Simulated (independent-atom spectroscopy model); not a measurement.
Simulated: specular X-ray reflectivity by Parratt recursion with Névot-Croce roughness and Henke factors; no beam divergence or background; θ is the grazing angle of incidence, not 2θ. Photon energy 8047.8 eV (λ = 1.5406 Å).

Task: A film of Cr lies on SiO₂ (density 2.2 g/cm³, roughness 0.44 nm). What thickness, density and surface roughness give this curve?

(θ (°), log₁₀ R): (0.100, -0.03), (0.150, -0.04), (0.200, -0.06), (0.250, -0.11), (0.300, -0.18), (0.350, -0.34), (0.400, -0.70), (0.450, -1.44), (0.500, -2.21), (0.550, -1.78), (0.600, -1.72), (0.650, -1.93), (0.700, -2.40), (0.750, -3.34), (0.800, -3.18), (0.850, -2.73), (0.900, -2.66), (0.950, -2.80), (1.000, -3.19), (1.050, -4.04), (1.100, -4.45), (1.150, -3.64), (1.200, -3.43), (1.250, -3.48), (1.300, -3.73), (1.350, -4.29), (1.400, -6.29), (1.450, -4.66), (1.500, -4.21), (1.550, -4.12), (1.600, -4.24), (1.650, -4.58), (1.700, -5.26), (1.750, -5.75), (1.800, -5.05), (1.850, -4.81), (1.900, -4.80), (1.950, -4.98), (2.000, -5.34), (2.050, -5.86), (2.100, -5.83), (2.150, -5.53), (2.200, -5.41), (2.250, -5.47), (2.300, -5.67), (2.350, -5.98), (2.400, -6.23), (2.450, -6.17), (2.500, -6.05), (2.550, -6.02)

Result: The curve was made with thickness 13 nm, density 6.34 g/cm³ and roughness 0.71 nm. In a fit the fringe spacing fixes the thickness, the fringe contrast, and the critical angle where the film's is the higher one, the density, and the decay at high angle the roughness. Three successive clear minima on this grid, from 1.75° to 2.4°, give λ/(2Δsin θ) ≈ 14 nm without a refraction correction.
